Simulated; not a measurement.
Zr:
```yaml
crystal:
  lattice:
    - [2.91034, 0.00000, 0.00000]
    - [-1.45517, 2.52043, 0.00000]
    - [0.00000, 0.00000, 26.00000]
  atoms:
    - { symbol: Zr, position: [0.00000, 0.00000, 0.50000] }
```
The layer is periodic in x and y and isolated along z.

Relaxed with r²SCAN+D4. Special points in fractions of this cell's reciprocal vectors: Γ (0.000, 0.000, 0.000); M (0.500, 0.000, 0.000); K (0.333, 0.333, 0.000).

**Question.** List the band energies nearest the Fermi level at these points for r²SCAN+D4 with spin–orbit coupling in a plane-wave PAW code.

**Answer.** In eV from the Fermi level; about four levels below and three above (degenerate sets whole), none deeper than 8.9 eV; points with the same levels are listed once.

| k | below | above |
|---|---|---|
| Γ | -4.11 -4.11 -0.37 -0.37 | 0.38 0.38 1.58 1.58 |
| M | -2.67 -2.67 -1.33 -1.33 | 2.78 2.78 3.53 3.53 |
| K | – | 0.20 0.20 0.23 0.23 |

Space group P6/mmm (flat triangular-type). The layer was typed in or built on a layer type; whether it exists free-standing was not checked. It is flat by the symmetry kept. The cell was relaxed with r²SCAN+D4 under the symmetry of its start; its stability against distortions is not shown here. The workflow began spin-polarised and lost its moments. The cell computed holds one atom, so no antiferromagnetic order was within reach. The pairwise dispersion correction was not fitted to metals.

Potentials: the later of the program's two PAW sets.
